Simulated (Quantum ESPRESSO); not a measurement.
Ca2MgPN, space group P4/mmm (No. 123):

```
CELL_PARAMETERS angstrom
      4.76604     0.00000     0.00000
      0.00000     4.17262     0.00000
      0.00000     0.00000     4.76604
ATOMIC_POSITIONS crystal
  Mg 0.50000 0.00000 0.50000
  Ca 0.00000 0.50000 0.50000
  Ca 0.50000 0.50000 0.00000
  P  0.00000 0.00000 0.00000
  N  0.50000 0.50000 0.50000
```
The cell was made here from a computed Materials Project entry: one of 3 Ca replaced by Mg, cell and atoms relaxed (PBE without dispersion, pw.x of a modified build of Quantum ESPRESSO, symmetry kept). The parent is Ca3PN in Pm-3m; whether this form has been observed was not checked. The swapped cell is a model, not a known phase. Stability against distortions was not tested.

```
site  Wyckoff letter  site symmetry
----  --------------  -------------
Mg                 c          4/mmm
Ca                 e            mmm
P                  a          4/mmm
N                  d          4/mmm
```

Cores are frozen. Against all-electron runs on small test molecules, this scheme's |Vzz| missed by under 1 % on N. Mg, Ca, P had no test against all-electron runs.

### Question
Where does symmetry force the field gradient to vanish or to be axial, and what does the PAW reconstruction of the field gradient on a scalar-relativistic PBE ground state (Quantum ESPRESSO, JTH datasets) give?

### Answer
```tsv
site	by symmetry	Vzz (a.u.)	η_Q
Mg	axial, η = 0 (an axis of order 3 or more)	-0.606	0.00
Ca	η is free	-0.895	0.11
P	axial, η = 0 (an axis of order 3 or more)	-0.448	0.00
N	axial, η = 0 (an axis of order 3 or more)	0.383	0.00
```
